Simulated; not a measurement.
A relaxed structure of FeBiO$_{3}$. Space group R3c (No. 161), AFLOW prototype ABC3_hR10_161_a_a_b (as in LiNbO3). Calculation: PBEsol (plane waves to 420 eV, PAW, scalar-relativistic).

```cif
data_Bi2Fe2O6
_chemical_formula_sum 'Fe2 Bi2 O6'
_space_group_name_H-M_alt 'P 1'
_space_group_IT_number 1
_cell_length_a 5.46062
_cell_length_b 5.46062
_cell_length_c 5.46062
_cell_angle_alpha 59.941
_cell_angle_beta 59.941
_cell_angle_gamma 59.941
loop_
_space_group_symop_operation_xyz
  'x, y, z'
loop_
_atom_site_label
_atom_site_type_symbol
_atom_site_fract_x
_atom_site_fract_y
_atom_site_fract_z
_atom_site_occupancy
Fe1 Fe 0.30999 0.30999 0.30999 1
Fe2 Fe 0.80999 0.80999 0.80999 1
Bi1 Bi 0.03497 0.03497 0.03497 1
Bi2 Bi 0.53497 0.53497 0.53497 1
O1 O 0.62324 0.08021 0.50188 1
O2 O 0.50188 0.62324 0.08021 1
O3 O 0.08021 0.50188 0.62324 1
O4 O 0.00188 0.58021 0.12324 1
O5 O 0.12324 0.00188 0.58021 1
O6 O 0.58021 0.12324 0.00188 1
```

**Question.** Give the magnetic moment at the level PBEsol.

**Answer.** Net 0.64 μB/atom, ferromagnetic.

Spin state reached: ferromagnetic (net 0.64 μB/atom), from parallel starting moments; other spin orders were not run from this start. Real FeBiO3 is an antiferromagnetic insulator. No Hubbard U is applied. A magnetic insulating state can be missed without it. The program's look for a lower electronic state was skipped, cut short or left open in this run.

The run could not lose the symmetry of its start.

The first start was generated by placing the elements on the sites of a structure type. A measured structure of FeBiO3 has the same space group, R3c (No. 161); the sites were not compared with it.
